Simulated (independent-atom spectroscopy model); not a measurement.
**Angle-resolved photoemission from 2.8 nm ZrO₂ on GaAs**

Calculated: angle-resolved photoelectron peak ratio of a uniform film on a substrate, with effective attenuation lengths from TPP-2M inelastic mean free paths (nominal band gaps) corrected for elastic scattering by the single-scattering albedo, Dirac-Hartree-Slater cross sections, magic-angle geometry in the dipole approximation. Angles are from the surface normal. Film ZrO₂ (5.24 g/cm³) on GaAs (5.32 g/cm³), photon energy 1486.7 eV, peaks O 1s (film) and Ga 2p3/2 (substrate).

Attenuation lengths: 1.62 nm for the film peak in the film, 0.770 nm for the substrate peak in the film and 0.826 nm in the substrate.

The ratio is R = R∞·[1 − exp(−d/(L_f cos θ))]/exp(−d/(L_s cos θ)), with L_f and L_s the first two lengths and R∞ = 0.6207 the ratio of the bulk signals, which holds the third.

```
emission angle (°)  film/substrate ratio
                 0                  19.4
                10                  20.6
                20                  25.1
                30                  35.8
                40                  64.2
                45                  97.3
                50                   166
```
